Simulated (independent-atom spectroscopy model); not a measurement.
Microprobe k-ratios of Gd₃YFe₄O₁₂

Material: Gd₃YFe₄O₁₂, density 6.858 g/cm³ (from a DFT-relaxed cell). k-ratios are calculated against notional pure-element standards by Monte Carlo with 8000 tracks; absorption is included, secondary fluorescence is not, and H to Be give no line. Absorption of lines under 1 keV comes from tables that are poor there, so their k-ratios are uncertain by tens of per cent; lines near an edge of the matrix are ill-defined too.

Input settings:

```yaml
task: "epma"
elements: ["Gd", "Y", "Fe", "O"]
counts: [3, 1, 4, 12]
density: 6.858   # g/cm^3
beam_energy: 15.0   # keV
take_off_angle: 40   # deg
```

Beam 15 keV at normal incidence, take-off angle 40°.

```
 line  mass share (%)  k-ratio  k / mass fraction  escaping fraction  mean depth (nm)
Gd Lα            48.3    0.410               0.85               0.97              190
 Y Lα             9.1   0.0605               0.66               0.56              250
Fe Kα            22.9    0.239               1.04               0.97              190
 O Kα            19.7    0.113               0.57               0.30              280
```

Run: 0.55 s of CPU time on 1 thread of Intel(R) Xeon(R) Processor @ 2.60GHz (shared host), peak memory 0.87 GiB. The time includes the standards where they had not yet been cached.
